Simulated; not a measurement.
ZnS (rock salt, Fm-3m), the unnamed program at the PBE+D3(BJ) level (PAW), all energies at zero smearing, with the estimated change up to a 700 eV cutoff added, with one set of potentials and settings (totals compare only within such a set). Cell of 2 atoms (1 Zn, 1 S): -4222.851 eV.

```csv
element,reference phase,E (eV/atom)
Zn,"P6_3/mmc, 2 atoms in the cell",-3319.4483
S,"Fddd, 32 atoms in the cell",-902.2562
```

Formation energy per atom, worked out: (-4222.851 − 1×(-3319.4483) − 1×(-902.2562))/2 = -0.573 eV/atom (-55 kJ per mol of atoms), at 0 K, without zero-point energy or fitted corrections.

This is a known high-pressure phase of the composition, computed here at zero pressure and temperature. Symmetry was held in the PBE+D3(BJ) relaxation; whether a distortion lowers the energy is not shown. The references are the lowest solids computed at this level, not always the standard phases.

Potentials: the later of the program's two PAW sets.
